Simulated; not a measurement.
The relaxed structure here is a generated cell of NbN: the first start was made by a random draw of sites in a space group, and the end was not matched to a known phase here, so it may be hypothetical. Known forms of NbN include space group No. 225.

The end point of a relaxation of NbN. Space group Pmmn (No. 59). Method: PBEsol (plane waves to 420 eV, PAW, scalar-relativistic).

```cif
data_N4Nb4
_chemical_formula_sum 'N4 Nb4'
_space_group_name_H-M_alt 'P 1'
_space_group_IT_number 1
_cell_length_a 4.19132
_cell_length_b 5.58979
_cell_length_c 4.14152
_cell_angle_alpha 90.000
_cell_angle_beta 90.000
_cell_angle_gamma 90.000
loop_
_space_group_symop_operation_xyz
  'x, y, z'
loop_
_atom_site_label
_atom_site_type_symbol
_atom_site_fract_x
_atom_site_fract_y
_atom_site_fract_z
_atom_site_occupancy
N1 N 0.00000 0.87435 0.54001 1
N2 N 0.00000 0.12565 0.54001 1
N3 N 0.50000 0.62565 0.45999 1
N4 N 0.50000 0.37435 0.45999 1
Nb1 Nb 0.00000 0.00000 0.03527 1
Nb2 Nb 0.50000 0.50000 0.96473 1
Nb3 Nb 0.50000 0.00000 0.58079 1
Nb4 Nb 0.00000 0.50000 0.41921 1
```

| Property | Value |
|---|---|
| Volume per atom | 12.13 Å³ |
| Band gap | zero (metallic) |
| Density of states at the Fermi level | about 0.35 states/eV/atom (0.05 eV Fermi–Dirac broadening, 11×9×11 k-mesh) |
| Shortest distances | N–N 1.40 Å; N–Nb 2.15 Å; Nb–Nb 2.82 Å |
| k-mesh | 11×9×11 |

Band energies at high-symmetry points (eV from the Fermi level; labels of this space group; no spin-orbit coupling), from −5 eV up to 1.7 eV:

```csv
point,energies
Γ,-3.83 -3.73 -3.23 -3.05 -2.36 -1.76 0.06 0.26 0.69 1.65
X,-4.78 -4.78 -2.46 -2.46 -2.01 -2.01 -0.69 -0.69 0.02 0.02 0.67 0.67 1.14 1.14 1.70 1.70
S,-4.92 -4.92 -2.32 -2.32 -1.47 -1.47 -0.69 -0.69 -0.49 -0.49 0.62 0.62 1.02 1.02 1.65 1.65
Y,-4.73 -4.73 -3.54 -3.54 -3.06 -3.06 -2.84 -2.84 -0.57 -0.57 1.15 1.15
Z,-4.29 -3.18 -2.14 -1.72 -1.23 -1.17 -0.53 -0.44 -0.42 0.78 1.04 1.32 1.45
U,-3.47 -3.47 -1.84 -1.84 -1.41 -1.41 -0.91 -0.91 -0.52 -0.52 -0.12 -0.12 0.95 0.95
R,-3.02 -3.02 -2.69 -2.69 -1.22 -1.22 -0.74 -0.74 -0.44 -0.44 0.89 0.89 1.69 1.69
T,-3.56 -3.56 -3.45 -3.45 -1.12 -1.12 -1.03 -1.03 -0.64 -0.64 0.70 0.70 1.15 1.15 1.71 1.71
```

The relaxed cell holds bonded N–N pairs (1.40 Å). The calculation was run without spin polarisation, so magnetic order was not tested.

The run could not lose the symmetry of its start: the end is stationary, and may be a saddle point rather than a minimum.
